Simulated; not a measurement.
One stationary structure of Zn. Space group P6₃/mmc (No. 194), hcp (Mg type). Computed with PBEsol (plane waves to 420 eV, PAW, scalar-relativistic).

```xyz
2
Lattice="2.6354 0.0000 0.0000 -1.3177 2.2824 0.0000 0.0000 0.0000 4.6579" Properties=species:S:1:pos:R:3 pbc="T T T"
Zn     0.0000     1.5216     3.4934
Zn     1.3177     0.7608     1.1645
```

```json
{
  "volume_per_atom": "14.01 Å³",
  "density": "7.75 g/cm³",
  "band_gap": "zero (metallic)",
  "Density of states at the Fermi level": "about 0.19 states/eV/atom (0.05 eV Fermi–Dirac broadening, 20×20×10 k-mesh)",
  "shortest_distances": "Zn–Zn 2.64 Å",
  "k-mesh": "20×20×10"
}
```

No spin polarisation in the result.

The run could not lose the symmetry of its start.

All atoms sit on sites fixed by symmetry, so only the cell could relax.
